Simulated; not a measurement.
HfO₂:
```cif
data_Hf2O4
_chemical_formula_sum 'Hf2 O4'
_space_group_name_H-M_alt 'P42/nmc :1'
_space_group_IT_number 137
_space_group_name_Hall 'P 4n 2n -1n'
_cell_length_a 3.57679
_cell_length_b 3.57679
_cell_length_c 5.20265
_cell_angle_alpha 90.000
_cell_angle_beta 90.000
_cell_angle_gamma 90.000
loop_
_space_group_symop_operation_xyz
  'x, y, z'
  '-y+1/2, x+1/2, z+1/2'
  '-x, -y, z'
  'y+1/2, -x+1/2, z+1/2'
  'x+1/2, -y+1/2, -z+1/2'
  '-y, -x, -z'
  '-x+1/2, y+1/2, -z+1/2'
  'y, x, -z'
  '-x+1/2, -y+1/2, -z+1/2'
  'y, -x, -z'
  'x+1/2, y+1/2, -z+1/2'
  '-y, x, -z'
  '-x, y, z'
  'y+1/2, x+1/2, z+1/2'
  'x, -y, z'
  '-y+1/2, -x+1/2, z+1/2'
loop_
_atom_site_label
_atom_site_type_symbol
_atom_site_symmetry_multiplicity
_atom_site_Wyckoff_symbol
_atom_site_fract_x
_atom_site_fract_y
_atom_site_fract_z
_atom_site_occupancy
Hf1 Hf 2 a 0.00000 0.00000 0.00000 1
O1 O 4 d 0.00000 0.50000 0.19615 1
```

Relaxed at zero pressure with the unnamed program at the r²SCAN level (PAW).

Question: The volume is raised by 3 % and shape and atoms relax at that volume. What pressure results, and how do the axes share the change?

Answer: -5.2 GPa; a 0.7 %, b 0.7 %, c 1.6 %; the energy rises by 6 meV/atom.

Question: The gap sampled on the k-mesh is 5.27 eV before. And after?

Answer: 5.27 eV.

Question: Give the new structure.

Answer: 
Space group P4₂/nmc, origin choice 1 (No. 137); a = 3.602 Å, b = 3.602 Å, c = 5.283 Å, α = 90.00°, β = 90.00°, γ = 90.00°

| atom | site | symmetry | x | y | z |
|---|---|---|---|---|---|
| Hf | 2a | -4m2 | 0.0000 | 0.0000 | 0.0000 |
| O | 4d | 2mm. | 0.0000 | 0.5000 | 0.1897 |

The phase is kept; no other phase was compared at this pressure.

Space group P4_2/nmc. This is a known high-temperature phase of the composition, computed here at zero temperature. The r²SCAN relaxation kept the symmetry of its start; its stability against distortions is not shown here. No spin polarisation was allowed. Spin–orbit coupling is left out wherever it is not named.

Potentials: the later of the program's two PAW sets.
